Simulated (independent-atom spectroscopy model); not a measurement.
Neutron scattering length density of Yb₂Sn

Material: Yb₂Sn, density 8.748 g/cm³ (from a cell in the Crystallography Open Database). Calculated from tabulated bound coherent scattering lengths (real part) and cross sections, with absorption scaled as 1/v; nuclear scattering only.

Input settings:

```yaml
task: "neutron"
elements: ["Yb", "Sn"]
counts: [2, 1]
density: 8.748   # g/cm^3
wavelength: 2.5   # A
hydrogen: "none present"
```

Wavelength 2.5 Å.

* Scattering length density: 3.52 × 10⁻⁶ Å⁻²
* Critical q: 0.0133 Å⁻¹
* Absorption coefficient: 1.11 cm⁻¹
* Incoherent coefficient: 0.0909 cm⁻¹
* N × coherent cross section (no crystal structure): 0.495 cm⁻¹
* 1/e length, absorption and incoherent: 8.35 mm
* X-ray scattering length density at Cu Kα (rₑNΣf₁, Henke): 56.0 × 10⁻⁶ Å⁻²
